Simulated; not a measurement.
An input:

Input:
```yaml
crystal:
  lattice:
    - [2.2908922385, -3.8714748933, 0.0]
    - [2.2908922385, 3.8714748933, 0.0]
    - [0.0, 0.0, 4.5828491499]
  atoms:
    - { symbol: Ga, position: [0.6563105377, 0.3436894623, 0.4176089741] }
    - { symbol: Ga, position: [0.3436894623, 0.6563105377, 0.5823910259] }
    - { symbol: Ga, position: [0.8436894623, 0.1563105377, 0.9176089741] }
    - { symbol: Ga, position: [0.1563105377, 0.8436894623, 0.0823910259] }
kpoints:
  mp_grid: { grid: [10, 10, 9] }
  band_path:
    path:
      - [[0.0, 0.0, 0.0], [-0.5, 0.5, 0.0], [-0.3375379629, 0.6624620371, 0.0]]  # Γ-Y-C_0
      - [[0.3375379629, 0.3375379629, 0.0], [0.0, 0.0, 0.0], [0.0, 0.0, 0.5], [0.3375379629, 0.3375379629, 0.5]]  # Σ_0-Γ-Z-A_0
      - [[-0.3375379629, 0.6624620371, 0.5], [-0.5, 0.5, 0.5], [-0.5, 0.5, 0.0]]  # E_0-T-Y
      - [[0.0, 0.0, 0.0], [0.0, 0.5, 0.0], [0.0, 0.5, 0.5], [0.0, 0.0, 0.5], [-0.5, 0.5, 0.5]]  # Γ-S-R-Z-T
    npoints: 10
basis: { xc_grid: 2 }
hamiltonian:
  xc: pbe
  pseudopotentials: { paw: { folder: ./paw }, kind: paw }
scf:
  n_extra_bands: 8
  convergence: { dr2_threshold: 0.0000000001 }
  occupations: { method: gaussian, width: 0.1 }
checkpoint: { write: metal.run }
output:
  forces: true
  stress: true
  eigenvalues: true
  cutoff_correction: 700 eV
  dos:
    e_range: [-15.0, 12.0]
    de: 0.05
    nscf_kmesh: { grid: [16, 16, 14] }
    projected: { site_lists: { cell: [Ga] } }
```

Task: How many symmetry operations and irreducible k-points will the run report?

Result: 8 operations, 155 of 900 k-points.

Task: With a cutoff of 420 eV, how many plane waves at Γ?

Result: 1601.

It took about 120 core-seconds (a rough figure) on shared server cores.

Space group Cmce (α-Ga). The cell was relaxed with PBE under the symmetry of its start.

Potentials: the earlier of the program's two PAW sets.

The program is a plane-wave DFT code.
